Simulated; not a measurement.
Input:

BeTe:
```cif
data_Be4Te4
_chemical_formula_sum 'Te4 Be4'
_space_group_name_H-M_alt 'F-43m'
_space_group_IT_number 216
_space_group_name_Hall 'F -4 2 3'
_cell_length_a 5.66382
_cell_length_b 5.66382
_cell_length_c 5.66382
_cell_angle_alpha 90.000
_cell_angle_beta 90.000
_cell_angle_gamma 90.000
loop_
_atom_site_label
_atom_site_type_symbol
_atom_site_symmetry_multiplicity
_atom_site_Wyckoff_symbol
_atom_site_fract_x
_atom_site_fract_y
_atom_site_fract_z
_atom_site_occupancy
Te1 Te 4 c 0.25000 0.25000 0.25000 1
Be1 Be 4 a 0.00000 0.00000 0.00000 1
```
(The calculation used a cell of 2 atoms; values per cell refer to that cell.)

This is the PBE-relaxed structure.

**Question.** All from PBE in a plane-wave PAW code, unless another level is named. Predict the electronic dielectric constant ε∞ (DFPT).

**Answer.** 7.41.

**Question.** Predict the static dielectric constant ε0 (ions relaxed, cell fixed).

**Answer.** 8.57.

**Question.** Next, the Bader charges?

**Answer.** Te -1.47, Be +1.47 e.

**Question.** Next, the Born charges (a third of the trace)?

**Answer.** Te -1.36, Be +1.36 e.

Symmetry was held in the PBE relaxation; of distortions, only those at the zone centre were tested. Scalar-relativistic: spin–orbit coupling is off unless named, which matters more the heavier the elements.

Potentials: the later of the program's two PAW sets.
